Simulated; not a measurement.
NbO2 (rutile, P4_2/mnm) is relaxed with plane-wave PAW LDA. What lattice parameters of the conventional cell result?

a = 4.889 Å, c = 2.868 Å.

Give the free coordinates with the occupied sites.

In one choice of origin and axes:

```tsv
atom	site	symmetry	x	y	z
Nb	2a	m.mm	0.0000	0.0000	0.0000
O	4f	m.2m	0.2889	0.2889	0.0000
```

Is it a metal or does it have a gap at this level?

No gap at this level.

Its axis ratio c/a = 0.59 departs by over 6 % from that of the usual cell of this phase: another minimum, or an error of the functional. The LDA relaxation kept the symmetry of its start; of distortions, only those at the zone centre were tested. No spin polarisation was allowed. Scalar-relativistic: spin–orbit coupling is off unless named, which matters more the heavier the elements.

Potentials: the later of the program's two PAW sets.
